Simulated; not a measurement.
Mg (dhcp (α-La type)), relaxed and computed with several functionals (plane waves, PAW).

```tsv
functional	a (Å)	c (Å)	V (Å³/atom)
PBE+D3(BJ)	3.150	10.134	21.78
PBE	[?]	[?]	[?]
r²SCAN+D4	3.187	10.235	22.51
PBEsol	3.189	10.253	22.58
LDA	3.147	10.113	21.68
r²SCAN	3.193	10.252	22.62
```

Q: Some entries are withheld; supply them.

A: 
- PBE, a (Å): 3.210
- PBE, c (Å): 10.317
- PBE, V (Å³/atom): 23.02

Not the usual ambient phase: Mg, dhcp (α-La type). All cells were relaxed under the symmetry of their starts (and spin orders); stability against distortions was not tested throughout.

Potentials: the later of the program's two PAW sets.

The program is a plane-wave DFT code.
